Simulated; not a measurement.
Question: TiO2 in space group Pnma (No. 62; Ti on 4c, O on 4c, O on 4c) is relaxed with the unnamed program at the r²SCAN level (PAW). What lattice parameters of the conventional cell result?

Answer: a = 5.841 Å, b = 3.720 Å, c = 9.043 Å.

Question: Give the free coordinates with the occupied sites.

Answer: In one choice of origin and axes:

```csv
atom,site,symmetry,x,y,z
Ti,4c,.m.,0.0078,0.2500,0.6356
O,4c,.m.,0.0361,0.2500,0.4170
O,4c,.m.,0.2227,0.7500,0.2247
```

Question: Is it a metal or does it have a gap at this level?

Answer: A gap of 3.56 eV, indirect.

The workflow started from a Materials Project entry (that database holds measured and hypothetical structures alike); the Crystallography Open Database files this formula in space group No. 62, but the cells were not matched. It is not the phase usual at ambient conditions (space group No. 61, 136, 141). The cell was relaxed with r²SCAN under the symmetry of its start; whether a distortion lowers the energy is not shown. The run is not spin-polarised.

Potentials: the later of the program's two PAW sets.
